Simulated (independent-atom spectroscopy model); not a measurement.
DyH₃C₃O₆: neutron scattering length density

Material: DyH₃C₃O₆, density 4.017 g/cm³ (from a cell in the Crystallography Open Database). Computed from tabulated neutron scattering lengths and cross sections; absorption goes as the wavelength, and magnetic scattering is left out. The compound holds a resonant absorber, so the scattering length and the 1/v rule are uncertain.

Wavelength 2.36 Å, hydrogen as deuterium at the same cell volume (the density given is that of the natural compound).

```
Scattering length density                                : 7.45 × 10⁻⁶ Å⁻²
Absorption coefficient                                   : 10.6 cm⁻¹
Incoherent coefficient                                   : 0.492 cm⁻¹
N × coherent cross section (no crystal structure)        : 0.770 cm⁻¹
1/e length, absorption and incoherent                    : 0.901 mm
X-ray scattering length density at Cu Kα (rₑNΣf₁, Henke) : 28.8 × 10⁻⁶ Å⁻²
```
